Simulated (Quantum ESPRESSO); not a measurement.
ScHO2: field gradients at the nuclei

```
CELL_PARAMETERS angstrom
     10.31504     0.00000     0.00000
      0.00000     3.21959     0.00000
      0.00000     0.00000     4.76734
ATOMIC_POSITIONS crystal
  Sc 0.35573 0.25000 0.42756
  Sc 0.64427 0.75000 0.57244
  Sc 0.14427 0.75000 0.92756
  Sc 0.85573 0.25000 0.07244
  H  0.59253 0.25000 0.11398
  H  0.40747 0.75000 0.88602
  H  0.90747 0.75000 0.61398
  H  0.09253 0.25000 0.38602
  O  0.69414 0.25000 0.81857
  O  0.30586 0.75000 0.18143
  O  0.80586 0.75000 0.31857
  O  0.19414 0.25000 0.68143
  O  0.55975 0.25000 0.30899
  O  0.44025 0.75000 0.69101
  O  0.94025 0.75000 0.80899
  O  0.05975 0.25000 0.19101
```
The cell comes from the Materials Project (a computed structure). It is ScHO2 in Pnma; whether this form has been observed was not checked. Stability against distortions was not tested. Forces on the atoms reach 0.29 eV/Å at this level. The run has no spin polarisation.

Computed: field gradients by a PBE PAW density (pw.x of a modified build of Quantum ESPRESSO, JTH datasets) with the all-electron reconstruction of Petrilli and co-workers, 30 Ha, k-mesh 3×7×5 through Γ.

| site | site symmetry | Vzz (a.u.) | η_Q | ∣C_Q∣ (MHz) |
|---|---|---|---|---|
| Sc (atoms 1, 2, 3, 4) | m | 0.205 | 0.94 | 10.6 (⁴⁵Sc) |
| H (atoms 5, 6, 7, 8) | m | 0.333 | 0.02 | 0.22 (²H) |
| O1 (atoms 9, 10, 11, 12) | m | 0.074 | 0.59 | 0.44 (¹⁷O) |
| O2 (atoms 13, 14, 15, 16) | m | 0.935 | 0.03 | 5.63 (¹⁷O) |

Quadrupole moments taken as inputs (sizes, barn, from the tables of PySCF and pymatgen): ⁴⁵Sc 0.22, ²H 0.00286, ¹⁷O 0.0256.

Principal values are ordered |Vxx| ≤ |Vyy| ≤ |Vzz|, η = (Vxx − Vyy)/Vzz, and C_Q = eQVzz/h is given by its size. Cores are frozen. Against all-electron runs on small test molecules, this scheme's |Vzz| missed by −11 % on Sc, −3 to +1 % on H, −2 to +6 % on O. Where η passes 0.9 the sign of Vzz means little.
